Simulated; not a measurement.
Input file for the program:

Input:
```yaml
crystal:
  lattice:
    - [2.5050156007, 0.0, 0.0]
    - [-1.2525078004, 2.1694071471, 0.0]
    - [0.0, 0.0, 6.6645772181]
  atoms:
    - { symbol: B, position: [0.0, 0.0, 0.75] }
    - { symbol: B, position: [0.0, 0.0, 0.25] }
    - { symbol: N, position: [0.6666666667, 0.3333333333, 0.25] }
    - { symbol: N, position: [0.3333333333, 0.6666666667, 0.75] }
kpoints:
  mp_grid: { grid: [13, 13, 4] }
  band_path:
    path:
      - [[0.0, 0.0, 0.0], [0.5, 0.0, 0.0], [0.3333333333, 0.3333333333, 0.0], [0.0, 0.0, 0.0], [0.0, 0.0, 0.5], [0.5, 0.0, 0.5], [0.3333333333, 0.3333333333, 0.5], [0.0, 0.0, 0.5]]  # Γ-M-K-Γ-A-L-H-A
      - [[0.5, 0.0, 0.5], [0.5, 0.0, 0.0]]  # L-M
      - [[0.3333333333, 0.3333333333, 0.5], [0.3333333333, 0.3333333333, 0.0]]  # H-K
      - [VBM, CBM]
    npoints: 12
basis: { xc_grid: 2 }
hamiltonian:
  xc: pbe
  dispersion: d3bj
  pseudopotentials: { paw: { folder: ./paw }, kind: paw }
scf:
  n_extra_bands: 8
  convergence: { dr2_threshold: 0.0000000001 }
  occupations: { method: fixed }
checkpoint: { write: static.run }
output:
  forces: true
  stress: true
  eigenvalues: true
  cutoff_correction: 700 eV
  dos:
    e_range: [-15.0, 12.0]
    de: 0.05
    nscf_kmesh: { grid: [19, 19, 7] }
    projected: { site_lists: { cell: [B, N] } }
```

Output (shortened):

```
Pseudopotential: B, paw, valence charge 3
Pseudopotential: N, paw, valence charge 5
Functional definition: PBE
Crystal: 4 atoms, lattice volume = 36.218 Å³
Basis set: ecut = 420 eV, 713 PW (Γ), exchange–correlation on 36×36×90 points (8 copies of the dense FFT grid, shifted against one another)
Bands: 16, of which v1, the nominal top of the filled ones, is band 8 counted from 1 (7 counted from 0)
Symmetry: 24 space group operations
Space group: P63/mmc (ITA 194), of the structure as read, at distance tolerance 3.3e-5 Å
k-points: 63 of 676
SCF iter   1: F=—  HF=-1088.037179 eV  |F-HF|=—  |Δ(HF+E_count)|=         —  Δρ=1.45e-1  dr2=7.58e0  ethr=3.10e-3  ⟨swp⟩=4.9  Hψ=4612  notcnv=0  defer=268
preconditioner: auto → none
SCF iter   2: F=—  HF=-1085.644580 eV  |F-HF|=—  |Δ(HF+E_count)|=    2.39e0  Δρ=7.00e-2  dr2=9.66e-1  ethr=3.10e-3  ⟨swp⟩=2.9  Hψ=2439  notcnv=0  defer=362
SCF iter   3: F=—  HF=-1085.394266 eV  |F-HF|=—  |Δ(HF+E_count)|=   2.50e-1  Δρ=2.33e-2  dr2=1.13e-1  ethr=3.10e-3  ⟨swp⟩=2.4  Hψ=1734  notcnv=0  defer=374
SCF iter   4: F=—  HF=-1085.380154 eV  |F-HF|=—  |Δ(HF+E_count)|=   1.41e-2  Δρ=8.34e-3  dr2=1.40e-2  ethr=7.09e-4  ⟨swp⟩=2.1  Hψ=1256  notcnv=0  defer=373
SCF iter   5: F=—  HF=-1085.379607 eV  |F-HF|=—  |Δ(HF+E_count)|=   5.47e-4  Δρ=1.22e-3  dr2=2.66e-4  ethr=8.77e-5  ⟨swp⟩=2.9  Hψ=1503  notcnv=0  defer=378
SCF iter   6: F=—  HF=-1085.379674 eV  |F-HF|=—  |Δ(HF+E_count)|=   6.68e-5  Δρ=1.39e-4  dr2=4.58e-6  ethr=1.66e-6  ⟨swp⟩=2.2  Hψ=1370  notcnv=0  defer=354
SCF iter   7: F=—  HF=-1085.379661 eV  |F-HF|=—  |Δ(HF+E_count)|=   1.30e-5  Δρ=8.00e-6  dr2=1.34e-8  ethr=2.86e-8  ⟨swp⟩=2.9  Hψ=1360  notcnv=0  defer=167
SCF iter   8: F=—  HF=-1085.379661 eV  |F-HF|=—  |Δ(HF+E_count)|=   2.74e-8  Δρ=5.57e-7  dr2=7.34e-11  ethr=1.00e-12  ⟨swp⟩=9.8  Hψ=6281  notcnv=0
SCF iter   9: F=-1085.379661 eV  HF=-1085.379661 eV  |F-HF|=4.55e-13  |Δ(HF+E_count)|=  2.80e-11  Δρ=2.93e-8  dr2=1.85e-13  ethr=1.00e-12  ⟨swp⟩=2.2  Hψ=3247  notcnv=0
SCF 1 converged in 9 iterations: F = -1085.379661 eV  dr2 = 1.85e-13
NSCF: frozen V_eff on 28 k-points
NSCF: frozen V_eff on 28 k-points
NSCF: frozen V_eff on 28 k-points
NSCF: frozen V_eff on 2 k-points
NSCF: frozen V_eff on 6 k-points
NSCF: frozen V_eff on 6 k-points
NSCF: frozen V_eff on 6 k-points
NSCF: frozen V_eff on 6 k-points
NSCF: frozen V_eff on 3 k-points
NSCF: frozen V_eff on 124 k-points
NSCF: frozen V_eff on 160 k-points
SCF converged after 9 iterations
Free energy (F): -1085.379661 eV
Harris-Foulkes:  -1085.379661 eV  (|F-HF|=4.55e-13)
Internal energy: -1085.379661 eV  (E = F + TS)
E sigma→0 (E₀):  -1085.379661 eV
Estimated correction to a cutoff of 700 eV: -0.007553 eV
Fermi energy:    4.694089 eV
--- Per-component energies (eV) ---
  E_band       = -38.945109
  E_kinetic    = 362.741147
  E_local      = -662.544751  (includes V_loc(G=0)·N_el)
  E_nonlocal   = 86.192316
  E_hartree    = 224.547722
  E_xc         = -183.958636
  E_vxc        = -226.888579  (∫ρ·V_xc dr)
  E_paw        = -414.043609  (= ΣΔE_a)
  E_vpaw       = -47.542529  (= ΣTr[D̂ρ^β])
  E_aug_tail   = 0.001839  (compensation charges beyond the density's cutoff)
  E_ewald      = -497.753647
  E_disp       = -0.562041  (pairwise vdW)
  E_smearing   =  0.000000  (= −TS)
  E_closure    = 0.000000  (closes the sum)
  Σ components = -1085.379661   (vs F -1085.379661, Δ=0.00e0)
  [band-id]    e_kinetic+e_local+e_nonlocal+2·e_hartree+e_vxc+e_vpaw+e_augmentation_tail = -38.945114   (vs E_band -38.945109, Δ=-4.53e-6)
--- Forces (eV/Å), atoms counted from 1 ---
  atom   1  B      0.00000000     0.00000000     0.00000000
  atom   2  B      0.00000000     0.00000000     0.00000000
  atom   3  N      0.00000000     0.00000000     0.00000000
  atom   4  N      0.00000000     0.00000000     0.00000000
  max |Σ_I F_I| component: 1.48e-16 eV/Å
--- Stress (GPa, compression-positive) ---
       -0.002082       0.000000       0.000000
        0.000000      -0.002082       0.000000
        0.000000       0.000000      -0.022455
  P = ⅓ Tr σ = -0.0089 GPa (-0.089 kbar)
--- Band table (eV; the first three rows and the last of 63) ---
  k-point 0: bands = ["-13.1014", "-12.8182", "-1.5010", "0.5656", "3.3629", "3.3629", "3.3672", "3.3672", "9.8777", "14.8335", "16.2956", "16.2956", "16.3235", "16.3235", "16.9897", "17.9887"]
  k-point 1: bands = ["-13.0620", "-12.8619", "-1.2486", "0.1923", "3.3638", "3.3638", "3.3669", "3.3669", "10.5642", "13.9698", "16.2992", "16.2992", "16.3190", "16.3190", "17.2579", "17.8911"]
  k-point 2: bands = ["-12.9642", "-12.9642", "-0.5848", "-0.5848", "3.3652", "3.3652", "3.3652", "3.3652", "12.2035", "12.2035", "16.3087", "16.3087", "16.3087", "16.3087", "17.6303", "17.6303"]
  k-point 62: bands = ["-9.3616", "-9.3616", "-3.2728", "-3.2728", "-2.2515", "-2.2515", "4.5777", "4.5777", "9.3692", "9.3692", "16.9091", "16.9091", "18.8874", "18.8874", "19.9914", "19.9914"]
```

Cost: roughly 10 core-seconds on shared cores.

Space group P6_3/mmc. The workflow started from a Materials Project entry (that database holds measured and hypothetical structures alike). Its sites differ from those of the usual phase in this space group: another stacking or structure type. Symmetry was held in the PBE+D3(BJ) relaxation; whether a distortion lowers the energy is not shown.

Potentials: the earlier of the program's two PAW sets.

The program is a plane-wave DFT code.
